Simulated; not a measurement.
A plane-wave DFT run (scalar-relativistic PAW potentials unless the input names others): input and command.

```yaml
crystal:
  lattice:
    - [2.5232202179, 0.0, 0.0]
    - [-1.2616101089, 2.391105324, 0.0]
    - [0.0, 0.0, 2.4969085588]
  atoms:
    - { symbol: Si, position: [0.0, 0.0, 0.0] }
basis:
  ecutwfc: 420
  ecutrho_ratio: 1
kpoints:
  mp_grid: { grid: [24, 24, 24] }
hamiltonian:
  xc: pbe
scf:
  occupations: { method: gaussian, width: 0.15 }
  max_iter: 50
output:
  forces: true
  eigenvalues: true
  stress: true
```

```bash
dft run input.yaml --threads 1 --pin off --max-ram 2560MiB --backend cpu --events-out ev --progress --plain --runs-dir out
```

Abridged log:
```
Pseudopotentials: kind: paw
Pseudopotential: Si, paw, valence charge 4, recommended cutoff 420 eV (normal)
Functional definition: PBE
Crystal: 1 atom, lattice volume = 15.065 Å³
Basis set: ecut = 420 eV, 299 PW (Γ), exchange–correlation on 32×32×32 points (8 copies of the dense FFT grid, shifted against one another)
Bands: 6, of which v1, the nominal top of the filled ones, is band 2 counted from 1 (1 counted from 0)
Symmetry: 8 space group operations
Space group: Cmmm (ITA 65), of the structure as read, at distance tolerance 2.5e-5 Å
k-points: 2041 of 13824
Initial density: superposition of atomic densities (neutral atoms: chi_scale 0, normalization atom), corrected by the library's trained network
Initial wavefunctions: pseudopotential atomic-orbital guess
Functional: x = pbe(κ = 0.804, μ = 0.21951497), c = pbe(β = 0.06672455)
SCF iter   1: F=—  HF=-635.494265 eV  |F-HF|=—  |Δ(HF+E_count)|=         —  Δρ=1.16e-3  dr2=1.55e-4  ethr=1.77e-3  ⟨swp⟩=5.0  Hψ=114284  notcnv=0
SCF iter   2: F=—  HF=-635.494278 eV  |F-HF|=—  |Δ(HF+E_count)|=   1.37e-5  Δρ=4.37e-4  dr2=1.34e-5  ethr=3.88e-6  ⟨swp⟩=1.8  Hψ=30255  notcnv=0
SCF iter   3: F=—  HF=-635.494305 eV  |F-HF|=—  |Δ(HF+E_count)|=   2.62e-5  Δρ=1.21e-4  dr2=9.00e-7  ethr=3.35e-7  ⟨swp⟩=2.0  Hψ=15934  notcnv=0
SCF iter   4: F=-635.494306 eV  HF=-635.494306 eV  |F-HF|=1.37e-9  |Δ(HF+E_count)|=   1.02e-6  Δρ=6.46e-6  dr2=3.21e-9  ethr=2.25e-8  ⟨swp⟩=2.0  Hψ=16130  notcnv=0
SCF iter   5: F=-635.494306 eV  HF=-635.494306 eV  |F-HF|=7.53e-11  |Δ(HF+E_count)|=   1.92e-9  Δρ=1.14e-6  dr2=1.69e-10  ethr=8.02e-11  ⟨swp⟩=2.0  Hψ=16213  notcnv=0
SCF iter   6: F=-635.494306 eV  HF=-635.494306 eV  |F-HF|=1.02e-12  |Δ(HF+E_count)|=  5.58e-11  Δρ=1.46e-7  dr2=2.79e-12  ethr=4.23e-12  ⟨swp⟩=1.2  Hψ=36946  notcnv=0
SCF 1 converged in 6 iterations: F = -635.494306 eV  dr2 = 2.79e-12
SCF converged after 6 iterations
Free energy (F): -635.494306 eV
Harris-Foulkes:  -635.494306 eV  (|F-HF|=1.02e-12)
Internal energy: -635.489903 eV  (E = F + TS)
E sigma→0 (E₀):  -635.492104 eV
Entropy (-TS):   -0.004403 eV (-4.403 meV/atom)
Fermi energy:    9.887455 eV
--- Forces (eV/Å), atoms counted from 1 ---
  atom   1  Si     0.00000000     0.00000000     0.00000000
--- Stress (GPa, compression-positive) ---
        5.658349       0.000000       0.000000
        0.000000      -0.751255       0.000000
        0.000000       0.000000      -1.642944
  P = ⅓ Tr σ = 1.0880 GPa (10.880 kbar)
```

**Question.** What should be changed?

**Answer.** The fault is a density cutoff too low for products of the waves, which reach up to 4 times the waves' cutoff (basis.ecutrho_ratio: not typed → 1, the first being the value of the sound run). Setting it back cures it. The log, from which this was withheld above, says: «Warning: basis.ecutrho_ratio = 1 (ecutrho = 420 eV) is below the records' recommended 1680 eV» «settings of this run that can trade accuracy for cost: basis.ecutrho_ratio < 4. Do not mix this run's numbers with those of runs without the same settings; the input reference describes each key» The run converged all the same, with an energy at zero smearing 2.25 meV/atom below the reference's, pressure 1.09 GPa, largest force 0.000 eV/Å, no gap on the mesh, so convergence alone doesn't show that an input is right. A reference run from the same start on usual settings converged with pressure 0.89 GPa, largest force 0.000 eV/Å, no gap on the mesh.

Time: 8 s on 1 thread of Intel(R) Xeon(R) 6975P-C (Granite Rapids), with other jobs on the host, peak memory 0.68 GiB.